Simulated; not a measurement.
# From formation energies to a reaction energy: Al5BN6

Level of theory: DFT PBE, scalar-relativistic, plane waves, PAW. Settings: cutoff 420 eV, Γ-centred meshes spaced at most about 0.3 Å⁻¹ (2π included), Gaussian smearing. No spin polarisation.

Energies over the elements count from the elements' standard structures at the same level (N₂ as a molecule), with no fitted energy shifts.

Temperature and zero-point effects are left out. No dispersion correction is applied, so the spacing and binding between layers, chains or molecules are poorly described (BN P6_3/mmc).

A trial structure of Al5BN6 (reached from: B/Al ordered on a cell of BN; relaxed: space group P-6m2 (No. 187), a = 3.239 Å, c = 12.499 Å) has a formation energy of -0.907 eV/atom. At its composition the lowest mixture among the elements and 6 reference phases computed alike (others may be missing) consists of these:

```tsv
phase	source	ΔE_f (eV/atom)
AlN (P6_3mc)	COD	-1.368
BN (P6_3/mmc)	Materials Project	-1.252
```

Task: Write the balanced decomposition and find its energy per atom, per formula unit and per mole of formula units.

Result: Balancing Al, B and N gives Al5BN6 → 5 AlN + BN. The left side holds 12 atoms, and the products take 10/12 (AlN) and 2/12 (BN) of them. The mixture therefore lies at 10/12 × (-1.368) + 2/12 × (-1.252) = -1.349 eV/atom. The reaction energy is -1.349 − (-0.907) = -0.442 eV/atom. Times 12 atoms that is -5.304 eV per Al5BN6, and times 96.485 it is -512 kJ per mole of Al5BN6. Decomposition is downhill, so the trial structure is unstable against this mixture.
